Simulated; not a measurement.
## Ru under strain: Electric field gradients

The cell is a COD entry, relaxed with PBE at fixed cell and then changed (z stretched by 1 %, ions relaxed).

```
Ru
1.0
     2.70580    0.00000    0.00000
    -1.35290    2.34329    0.00000
     0.00000    0.00000    4.32472
Ru
2
Direct
  0.33333 0.66667 0.25000
  0.66667 0.33333 0.75000
```

Atom numbers follow the list; atoms alike are taken as one site, whose name carries the number of the first.

Method: Kohn–Sham DFT, PBE, plane waves and PAW, scalar-relativistic, 420 eV cutoff, Γ-centred 20×20×11 k-points, Fermi–Dirac smearing 0.05 eV.

C_Q = eQV_zz/h, which is 24.18 MHz for Q = 1 b and V_zz = 10²¹ V/m²; η = (V_xx − V_yy)/V_zz. ν_Q = 3|C_Q|/[2I(2I − 1)].

101Ru: I = 5/2, Q = 457.0 mb. Quadrupole moments are those of Pyykkö's year-2017 table.

Question: Which values are expected at the nuclei?

Answer: 

```tsv
site	atoms (order as listed)	first shell	C_Q (MHz)	η	ν_Q (MHz)
Ru	1, 2	12 Ru at 2.67–2.71 Å	-9.79	0.00	1.47
```

An axis of threefold or higher order runs through Ru, so V_zz lies along it and η is zero.

With no gap above 0.1 eV, as in a metal, the gradients can converge slowly in k. Without spin–orbit coupling (the program notes it for Ru) the gradients can shift by some per cent, and by up to a factor of two, as the program warns. With these PAW files V_zz is typically within 2 to 3 % of all-electron values, but misses above 10 % occur on Ru.

The relaxation (1 step) took 5.1 s of wall time (5.1 s of CPU time) and 0.52 GiB at its peak, on 1 thread of Intel Xeon 6975P-C (Granite Rapids) (x86_64; 16 cores open to the job, memory cap 3.0 GiB, no GPU), a shared host with a load of 0.1 a core.
